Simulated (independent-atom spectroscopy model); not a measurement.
**NiHg₄: electron backscattering and penetration**

Material: NiHg₄, density 12.635 g/cm³ (from a DFT-relaxed cell). Simulated by single-scattering Monte Carlo in a thick homogeneous target (6000 tracks per energy, so values carry statistical noise): Dirac partial-wave elastic cross sections of free atoms and continuous slowing down by the Joy-Luo formula, without straggling or secondary electrons. Tracks are followed down to 3 % of the beam energy or 100 eV, whichever is larger.

Beam tilt 30° from the normal.

```csv
beam (keV),backscatter coefficient,mean exit energy / beam energy,depth holding 99 % of tracks (nm),median deposition depth (nm),radius holding 90 % of exits (nm)
3,0.47,0.74,52,14,25
15,0.50,0.78,500,140,260
50,0.53,0.80,3400,910,1700
```

Run: 1.6 s of CPU time on 1 thread of Intel(R) Xeon(R) Processor @ 2.60GHz (shared host), peak memory 0.87 GiB.
